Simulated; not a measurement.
TaP (space group I4_1md)

```
TaP
1.0
   -1.65499     1.65499     5.63625
    1.65499    -1.65499     5.63625
    1.65499     1.65499    -5.63625
Ta P
2 2
Cartesian
  0.00000   1.65499   5.62896
  0.00000   0.00000   2.81083
  1.65499   0.00000   4.69665
  0.00000   0.00000   7.51477
```

E(V) scan at fixed shape, V₀ the volume above. The atoms relax within the cell's symmetry.

The numbers are results of PBEsol (plane waves to 420 eV, PAW, scalar-relativistic), not measurements. k mesh 20×20×20 (Γ-centred), Fermi-Dirac smearing 0.05 eV. Compression counts positive. At this level the bands of TaP touch or barely overlap. Spin-orbit coupling is left out, though Ta is heavy. TaP is run without spin polarisation. TaP was relaxed with its symmetry unable to fall. This structure of TaP comes from the Materials Project and wasn't matched to a measured cell, so whether it has been observed is unchecked.

At one point of the scan the stress tensor (GPa) is:

```
    3.6      0.0      0.0
    0.0      3.6      0.0
    0.0      0.0      3.1
```

Task: Which point is it?
A) V/V₀ = 0.940
B) V/V₀ = 0.985
C) V/V₀ = 0.955
D) V/V₀ = 0.970

Result: B, V/V₀ = 0.985

(A scan under strain: stresses follow from slopes of the energy per volume, elastic moduli from its curvatures.)
